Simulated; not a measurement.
Input file for the unnamed code:

Unnamed-code input:
```yaml
crystal:
  lattice:
    - [3.5021086259, 0.0, 0.0]
    - [0.0, 3.5021086259, 0.0]
    - [0.0, 0.0, 7.9276769763]
  atoms:
    - { symbol: Nb, position: [0.0, 0.5, 0.7460748131] }
    - { symbol: Nb, position: [0.5, 0.0, 0.2539251869] }
    - { symbol: Si, position: [0.5, 0.5, 0.0] }
    - { symbol: Si, position: [0.0, 0.0, 0.0] }
    - { symbol: As, position: [0.5, 0.0, 0.6139226862] }
    - { symbol: As, position: [0.0, 0.5, 0.3860773138] }
kpoints:
  mp_grid: { grid: [12, 12, 5] }
hamiltonian:
  xc: r2scan
  pseudopotentials: { kind: paw }
scf:
  occupations: { method: gaussian, width: 0.05 }
relax:
  f_tol: 0.01
  max_steps: 60
  cell: { stress_tol: 0.015 }
output: { eigenvalues: true }
```

Output (shortened):

```
Relaxation: its limit of steps is 60 (relax.max_steps)
Pseudopotentials: kind: paw
Pseudopotential: Nb, paw, valence charge 13
Pseudopotential: Si, paw, valence charge 4
Pseudopotential: As, paw, valence charge 15
Functional definition: r2SCAN
Crystal: 6 atoms, lattice volume = 97.231 Å³
Basis set: ecut = 500 eV, 2429 PW (Γ), exchange–correlation on 108×108×240 points (64 copies of the dense FFT grid, shifted against one another)
Bands: 39, of which v1, the nominal top of the filled ones, is band 32 counted from 1 (31 counted from 0)
Symmetry: 16 space group operations
Space group: P4/nmm (ITA 129), of the structure as read, at distance tolerance 4.6e-5 Å
k-points: 84 of 720
PAW frozen core: Nb, regenerated for the run's functional
PAW frozen core: Si, regenerated for the run's functional
PAW frozen core: As, regenerated for the run's functional
Initial wavefunctions: pseudopotential atomic-orbital guess
Eigensolver: davidson
Functional: x = r2scan, c = r2scan; τ floored in thin density (d = 2e-4 eV/Å³)
all-band conjugate gradients solve this SCF's bands
SCF 1 converged in 7 iterations: F = -20138.425027 eV  dr2 = 9.64e-8
relax step   1: F+E_penalty+E_count = -20138.42502747 eV  Δ(F+E_penalty+E_count) = +0.000e0 eV  max|allowed force component| = 4.729e-2 eV/Å  Δτ_max = 0.0000 Å  P = +0.010 GPa  Ω = 97.231 Å³  (7 SCF iters, dr2 threshold 1.00e-7 eV, accepted)
density extrapolation: transplant  |δρ|_rms = 4.285e-2 e/Å³  SAD shift = 5.294e-2 e/Å³
Crystal: 6 atoms, lattice volume = 97.077 Å³
Initial density: handed on by an earlier stage of this run
Initial wavefunctions: those handed on with the density
SCF 2 converged in 6 iterations: F = -20138.424613 eV  dr2 = 7.82e-8
relax step   2: F+E_penalty+E_count = -20138.42461265 eV  Δ(F+E_penalty+E_count) = +4.148e-4 eV  max|allowed force component| = 7.453e-2 eV/Å  Δτ_max = 0.0129 Å  P = +0.112 GPa  Ω = 97.077 Å³  energy of the carried Pulay correction = +4.141e-5 eV  (6 SCF …
density extrapolation: transplant  |δρ|_rms = 4.286e-2 e/Å³  SAD shift = 3.390e-2 e/Å³
Crystal: 6 atoms, lattice volume = 97.199 Å³
Basis set: ecut = 500 eV, 2445 PW (Γ), exchange–correlation on 108×108×240 points (64 copies of the dense FFT grid, shifted against one another)
SCF 3 converged in 10 iterations: F = -20138.425392 eV  dr2 = 1.19e-12
relax step   3: F+E_penalty+E_count = -20138.42539171 eV  Δ(F+E_penalty+E_count) = -3.642e-4 eV  max|allowed force component| = 3.347e-3 eV/Å  Δτ_max = 0.0046 Å  P = +0.004 GPa  Ω = 97.199 Å³  energy of the carried Pulay correction = +8.731e-6 eV  (10 SCF iters, accepted)
density extrapolation: transplant  |δρ|_rms = 4.285e-2 e/Å³  SAD shift = 2.445e-3 e/Å³
Crystal: 6 atoms, lattice volume = 97.197 Å³
SCF 4 converged in 6 iterations: F = -20138.425392 eV  dr2 = 2.71e-10
relax step   4: F+E_penalty+E_count = -20138.42539231 eV  Δ(F+E_penalty+E_count) = -6.002e-7 eV  max|allowed force component| = 2.219e-3 eV/Å  Δτ_max = 0.0006 Å  P = +0.001 GPa  Ω = 97.197 Å³  energy of the carried Pulay correction = +9.157e-6 eV  (6 SCF …
density extrapolation: transplant  |δρ|_rms = 4.285e-2 e/Å³  SAD shift = 1.019e-3 e/Å³
Crystal: 6 atoms, lattice volume = 97.199 Å³
SCF 5 converged in 5 iterations: F = -20138.425393 eV  dr2 = 9.56e-10
relax step   5: F+E_penalty+E_count = -20138.42539348 eV  Δ(F+E_penalty+E_count) = -1.171e-6 eV  max|allowed force component| = 3.596e-4 eV/Å  Δτ_max = 0.0002 Å  P = +0.000 GPa  Ω = 97.199 Å³  energy of the carried Pulay correction = +8.610e-6 eV  (5 SCF …
Crystal: 6 atoms, lattice volume = 97.199 Å³
Initial wavefunctions: pseudopotential atomic-orbital guess (no wavefunctions were taken with the density)
SCF 6 converged in 6 iterations: F = -20138.425386 eV  dr2 = 3.39e-13
relax step   6: F+E_penalty+E_count = -20138.42538638 eV  Δ(F+E_penalty+E_count) = +7.103e-6 eV  max|allowed force component| = 3.312e-4 eV/Å  Δτ_max = 0.0000 Å  P = +0.000 GPa  Ω = 97.199 Å³  stress off target by 1.06e-3 GPa  SCF on the basis re-selected at …
SCF converged after 6 iterations
Stability not checked: this state was not tested for a lower state beside it, because too few of the mixer's solves of this state at the end of the SCF gave a …
Free energy (F): -20138.425386 eV
Harris-Foulkes:  -20138.425386 eV  (|F-HF|=0.00e0)
Internal energy: -20138.424980 eV  (E = F + TS)
E sigma→0 (E₀):  -20138.425183 eV
Entropy (-TS):   -0.000407 eV (-0.068 meV/atom)
Fermi energy:    14.974311 eV
--- Per-component energies (eV) ---
  E_band       = -538.699039
  E_kinetic    = 1082.118509
  E_local      = -5712.546051  (includes V_loc(G=0)·N_el)
  E_nonlocal   = -1052.285811
  E_hartree    = 2816.124186
  E_xc         = -595.813702
  E_vxc        = -748.600664  (∫ρ·V_xc dr)
  E_paw        = -10915.483622  (= ΣΔE_a)
  E_vpaw       = 217.938856  (= ΣTr[D̂ρ^β])
  E_aug_tail   = 0.000004  (compensation charges beyond the density's cutoff)
  E_vtau       = 42.427748  (kinetic-family band-sum trace: ∫τ·v_τ [+ j·A + Jᵃ·Aᵃ] dr)
  E_ewald      = -5757.085950
  E_core_change = -3.452543  (= ΣΔE_core)
  E_smearing   = -0.000407  (= −TS)
  E_closure    = 0.000000  (closes the sum)
  Σ components = -20138.425386   (vs F -20138.425386, Δ=0.00e0)
--- Forces (eV/Å), atoms counted from 1 ---
  atom   1  Nb     0.00000000     0.00000000    -0.00033117
  atom   2  Nb     0.00000000     0.00000000     0.00033117
  atom   3  Si     0.00000000     0.00000000     0.00000000
  atom   4  Si     0.00000000     0.00000000     0.00000000
  atom   5  As     0.00000000     0.00000000     0.00011852
  atom   6  As     0.00000000     0.00000000    -0.00011852
  max |Σ_I F_I| component: 0.0 eV/Å
--- Stress (GPa, compression-positive) ---
        0.001063       0.000000       0.000000
        0.000000       0.001063       0.000000
        0.000000       0.000000      -0.000956
  P = ⅓ Tr σ = 0.0004 GPa (0.004 kbar)
  The stress holds the Pulay correction. Without it, at fixed plane waves, as pw.x and ABINIT print it: P = -0.0427 GPa
  The stress includes an estimate of the error left by incomplete SCF convergence (largest component 0.0000 GPa).
--- Band table (eV; the first three rows and the last of 84) ---
  k-point 0: bands = ["-42.0023", "-42.0014", "-21.5622", "-21.5610", "-21.5580", "-21.5580", "-21.5499", "-21.5450", "-21.5437", "-21.5413", "-21.5413", "-21.5388", "-17.4370", "-17.3933", "-17.3482", "-17.3482", "-17.3432", "-17.3432", "0.6169", "2.5100", …
  k-point 1: bands = ["-42.0022", "-42.0015", "-21.5622", "-21.5610", "-21.5580", "-21.5580", "-21.5499", "-21.5450", "-21.5437", "-21.5413", "-21.5413", "-21.5388", "-17.4330", "-17.3973", "-17.3478", "-17.3478", "-17.3435", "-17.3435", "0.6985", "2.2009", …
  k-point 2: bands = ["-42.0020", "-42.0017", "-21.5622", "-21.5610", "-21.5580", "-21.5580", "-21.5499", "-21.5450", "-21.5437", "-21.5413", "-21.5413", "-21.5388", "-17.4229", "-17.4075", "-17.3470", "-17.3470", "-17.3444", "-17.3444", "0.8852", "1.7762", …
  k-point 83: bands = ["-41.9810", "-41.9810", "-21.5639", "-21.5639", "-21.5616", "-21.5616", "-21.5452", "-21.5452", "-21.5428", "-21.5428", "-21.5325", "-21.5325", "-17.4926", "-17.4926", "-17.4890", "-17.4890", "-17.3650", "-17.3650", "3.7580", "3.7580", …
  band table: 39 of 39 bands, residual norms ≤ 1.0e-3 eV
--- Relaxed structure (5 steps of the walk, 4 accepted, 1 SCFs on fresh bases) ---
  F+E_penalty+E_count = -20138.42538638 eV   max|allowed force component| = 3.312e-4 eV/Å   (the final SCF, on the basis selected at the relaxed cell)
to start a new deck from the relaxed geometry:
  cell:  # Å, volume = 97.1991 Å³
    - [3.5029731123505665, 0.0, 0.0]
    - [0.0, 3.5029731123505665, 0.0]
    - [0.0, 0.0, 7.921153204800533]
  atoms:
    - { symbol: Nb, position: [0.0, 0.5, 0.7457684336205583] }
    - { symbol: Nb, position: [0.5, 0.0, 0.2542315663794417] }
    - { symbol: Si, position: [0.5, 0.5, 0.0] }
    - { symbol: Si, position: [0.0, -8.043058733543795e-87, 0.0] }
    - { symbol: As, position: [0.5, 0.0, 0.6132971879045586] }
    - { symbol: As, position: [0.0, 0.5, 0.3867028120954417] }
```

Cost: roughly 4 core-minutes on shared cores.

The first step of the workflow began from a Materials Project structure, measured or hypothetical; the Crystallography Open Database files this formula in space group No. 129, but the cells were not matched. Whether it is the stable phase at ambient conditions was not checked. The cell was relaxed with r²SCAN under the symmetry of its start; whether a distortion lowers the energy is not shown. No spin polarisation was allowed. Spin–orbit coupling is left out wherever it is not named.

Potentials: the later of the program's two PAW sets.

The unnamed code is a plane-wave DFT program.
